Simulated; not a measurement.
In2W in space group Fddd (No. 70; In on 16f, W on 8b), PBE in a plane-wave PAW code, all energies at zero smearing, with the estimated change up to a 700 eV cutoff added, with one set of potentials and settings (totals compare only within such a set). Cell of 6 atoms (4 In, 2 W): -43159.647 eV.

| element | reference phase | E (eV/atom) |
|---|---|---|
| In | I4/mmm, 1 atoms in the cell | -5597.9156 |
| W | Im-3m, 1 atoms in the cell | -10385.9177 |

Formation energy per atom, worked out: (-43159.647 − 4×(-5597.9156) − 2×(-10385.9177))/6 = 0.642 eV/atom (62 kJ per mol of atoms), at 0 K, without zero-point energy or fitted corrections.

The start of the workflow was typed in or built on a structure type; neither database checked (COD, Materials Project) lists it. Whether it is the stable phase at ambient conditions was not checked. The cell was relaxed with PBE under the symmetry of its start; its stability against distortions is not shown here. No spin polarisation was allowed. Its formation energy is positive at this level, so this hypothetical compound is unstable against decomposition into In and W. The references are the lowest solids computed at this level, not always the standard phases. Scalar-relativistic: spin–orbit coupling is off unless named, which matters more the heavier the elements.

Potentials: the earlier of the program's two PAW sets.
